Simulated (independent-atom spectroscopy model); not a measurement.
## X-ray reflectivity of Ni / GaAs

Calculated: specular X-ray reflectivity by Parratt recursion with Névot-Croce roughness and Henke factors; no beam divergence or background; θ is the grazing angle of incidence, not 2θ. Photon energy 8047.8 eV; layers from the top.

```tsv
layer	density (g/cm³)	thickness (nm)	roughness of its top (nm)
Ni	7.91	10.7	0.23
GaAs	5.32	substrate	0.18
```

(θ (°), log₁₀ R): (0.100, -0.01), (0.150, -0.01), (0.200, -0.01), (0.250, -0.02), (0.300, -0.03), (0.350, -0.17), (0.400, -0.41), (0.450, -0.82), (0.500, -1.41), (0.550, -2.02), (0.600, -2.01), (0.650, -1.89), (0.700, -1.91), (0.750, -2.06), (0.800, -2.33), (0.850, -2.70), (0.900, -3.03), (0.950, -2.99), (1.000, -2.83), (1.050, -2.77), (1.100, -2.81), (1.150, -2.96), (1.200, -3.21), (1.250, -3.55), (1.300, -3.75), (1.350, -3.62), (1.400, -3.46), (1.450, -3.39), (1.500, -3.42), (1.550, -3.56), (1.600, -3.80), (1.650, -4.12), (1.700, -4.30), (1.750, -4.15), (1.800, -3.97), (1.850, -3.88), (1.900, -3.90), (1.950, -4.02), (2.000, -4.24), (2.050, -4.56), (2.100, -4.76), (2.150, -4.62), (2.200, -4.41), (2.250, -4.31), (2.300, -4.31), (2.350, -4.41), (2.400, -4.62), (2.450, -4.92), (2.500, -5.17), (2.550, -5.05), (2.600, -4.83), (2.650, -4.70), (2.700, -4.67), (2.750, -4.75), (2.800, -4.94), (2.850, -5.24), (2.900, -5.54), (2.950, -5.47), (3.000, -5.22), (3.050, -5.06)

The reflectivity stays below one half from 0.4° on. Away from its ends the grid shows 7 minima deeper than 0.02 in log₁₀ R, and log₁₀ R is -5.1 at 3.05°.
